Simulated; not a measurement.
AlB2 in space group P6/mmm (No. 191; Al on 1a, B on 2d) at seven volumes, plane-wave PAW r²SCAN, shape and atoms relaxed at each. One row is withheld.

```
V (Å³/atom)  P (GPa)
-----------  -------
7.685          21.22
7.938          13.10
8.191           6.05
8.445           0.00
8.698          -4.95
8.951              ?
9.205         -13.26
```

Q: Fit the shown pressures and predict the withheld one.

A: Third-order Birch–Murnaghan: P = (3/2)B₀(x^(7/2) − x^(5/2))[1 + (3/4)(B′ − 4)(x − 1)] with x = (V₀/V)^(2/3). Least squares on the six rows gives V₀ = 8.449 Å³/atom, B₀ = 184.2 GPa, B′ = 4.13. At V = 8.951, x = 0.9623 and P = -9.44 GPa. The run itself gave -9.37 GPa.

The r²SCAN relaxation kept the symmetry of its start.

Potentials: the earlier of the program's two PAW sets. The files were generated under PBE; for other functionals the program regenerates the frozen cores, and for LDA and PBEsol the local potential too.
